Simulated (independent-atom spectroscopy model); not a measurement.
## Microprobe k-ratios of Li₃FeN₂

Material: Li₃FeN₂, density 3.169 g/cm³ (from a DFT-relaxed cell). Simulated microprobe data: single-scattering Monte Carlo (8000 tracks, Dirac elastic cross sections, Joy-Luo stopping), k-ratios against notional pure-element standards, absorption on the way out, no fluorescence or Coster-Kronig feeding. H to Be give no line. Absorption of lines under 1 keV comes from tables that are poor there, so their k-ratios are uncertain by tens of per cent; lines near an edge of the matrix are ill-defined too.

Beam 25 keV at normal incidence, take-off angle 40°.

```
 line  mass share (%)  k-ratio  k / mass fraction  escaping fraction  mean depth (nm)
Fe Kα            53.3    0.489               0.92               0.98             1200
 N Kα            26.8    0.117               0.44               0.12             1500
```

Run: 0.71 s of CPU time on 1 thread of Intel(R) Xeon(R) Processor @ 2.60GHz (shared host), peak memory 0.87 GiB. The time includes the standards where they had not yet been cached.
